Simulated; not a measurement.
## Energy ranking of Li2ZrN2 structures

Computed with DFT PBE, scalar-relativistic, plane waves, PAW. Settings: cutoff 420 eV, Γ-centred meshes spaced at most about 0.3 Å⁻¹, and about 0.25 Å⁻¹ or finer for metals (2π included), Gaussian smearing. No spin polarisation.

Energies over the elements count from the elements' standard structures at the same level (N₂ as a molecule), with no fitted energy shifts.

These are static total energies at zero pressure. The comparison covers the computed candidates alone. For metals, differences of a few meV/atom aren't resolved. Weakly bound directions are ill-defined at this level, which has no dispersion term (P-6m2), and this can change margins and order among such cells. Kohn–Sham gaps at this level usually fall short of measured ones.

Invented guesses and database cells were relaxed alike, and ends that match in structure were merged. ΔE counts from the first row. Coordination counts N atoms around Li and Zr (those within 1.25 times the shortest such distance or 1.15 times the sum of covalent radii, 1.27 where that leaves under three; a plus sign parts nearer from farther groups; a slash parts the counts of unlike sites). The ends were matched against large subsets of the Crystallography Open Database and the Materials Project, so a missing match doesn't prove that a structure is unreported.

| # | reached from | type and space group | atoms | Å³/atom | coordination | ΔE (meV/atom) | gap on mesh (eV) | in databases | checks |
| --- | --- | --- | --- | --- | --- | --- | --- | --- | --- |
| 1 | a Materials Project cell | P-3m1 (No. 164) | 5 | 10.2 | Li 4, Zr 6 | 0 | 1.71 | Materials Project | no imaginary mode on a 3×3×1 q mesh |
| 2 | random cell | R-3m (No. 166) | 5 | 12.7 | Li 3, Zr 6 | 92 | 0.76 | no match | - |
| 3 | Na2NiO2 type (Cmc2_1) | Cmc2_1 (No. 36) | 10 | 10.8 | Li 4/3+2, Zr 5 | 135 | 2.19 | no match | - |
| 4 | random cell | I-4m2 (No. 119) | 5 | 16.1 | Li 2/4, Zr 4 | 207 | 2.24 | no match | - |
| 5 | random cell | P-6m2 (No. 187) | 5 | 14.0 | Li 3, Zr 6 | 239 | 0.48 | no match | - |
| 6 | SmMn2Si2 type (I4/mmm) | I4/mmm (No. 139) | 5 | 9.2 | Li 4, Zr 8 | 548 | 0.00 | no match | - |
| 7 | YSi2Ir2 type (P4/nmm) | P4/nmm (No. 129) | 10 | 9.7 | Li 4/1+4, Zr 4+4 | 668 | 0.67 | no match | - |
| 8 | random cell | Pmm2 (No. 25) | 5 | 15.2 | Li 2, Zr 4 | 669 | 0.00 | no match | - |
| 9 | random cell | P1 (No. 1) | 5 | 12.4 | Li 2/3, Zr 5 | 751 | 0.00 | no match | - |
| 10 | EuGe2Au2 type (I4/mmm) | I4/mmm (No. 139) | 5 | 9.4 | Li 4, Zr 8 | 1019 | 0.00 | no match | - |
| 11 | Ca2ZnN2 type (I4/mmm) | I4/mmm (No. 139) | 5 | 12.7 | Li 5, Zr 2 | 1163 | 0.00 | no match | - |
| 12 | random cell | P4/mmm (No. 123) | 5 | 16.5 | Li 1+1, Zr 4 | 1336 | 0.00 | no match | - |

The lowest: Space group P-3m1 (No. 164), trigonal, a = 3.286 Å, c = 5.469 Å. Li has 4 N at 2.09–2.16 Å, 3 Li at 2.29 Å and 3 Zr at 2.82 Å; Zr is surrounded by 6 N at 2.25 Å and 6 Li at 2.82 Å; around N lie 4 Li at 2.09–2.16 Å and 3 Zr at 2.25 Å. Its energy over the elements is −1.135 eV/atom. Whether it is stable depends on the other phases of the system, which aren't compared here. Materials Project cells can be hypothetical, and an observed structure of this formula, if there is one, may be missing.

```xyz
5
Lattice="3.2863 0.0000 0.0000 -1.6432 2.8460 0.0000 0.0000 0.0000 5.4687" Properties=species:S:1:pos:R:3 pbc="T T T"
Li    1.6432    0.9487    3.3794
Li    0.0000    1.8973    2.0894
Zr    0.0000    0.0000    0.0000
N     1.6432    0.9487    1.2173
N     0.0000    1.8973    4.2514
```

The second: Space group R-3m (No. 166), trigonal, a = 3.245 Å, c = 20.892 Å. Li has 3 N at 2.07 Å and 3 Zr at 2.82 Å; Zr has 6 N at 2.24 Å and 6 Li at 2.82 Å; N has 3 Li at 2.07 Å and 3 Zr at 2.24 Å. Counting N atoms around Li and Zr, the first has Li 4, Zr 6 and the second has Li 3, Zr 6. Shaken at random and relaxed again, row 1 came back. Cells without such a test can be saddle points.

```
CELL_PARAMETERS angstrom
1.62259 0.93680 6.96403
-1.62259 0.93680 6.96403
0.00000 -1.87360 6.96403
ATOMIC_POSITIONS crystal
Li 0.76728 0.76728 0.76728
Li 0.23272 0.23272 0.23272
Zr 0.00000 0.00000 0.00000
N 0.60793 0.60793 0.60793
N 0.39207 0.39207 0.39207
```

Some types were kept out of the candidates beforehand, so the set may lack a known form.
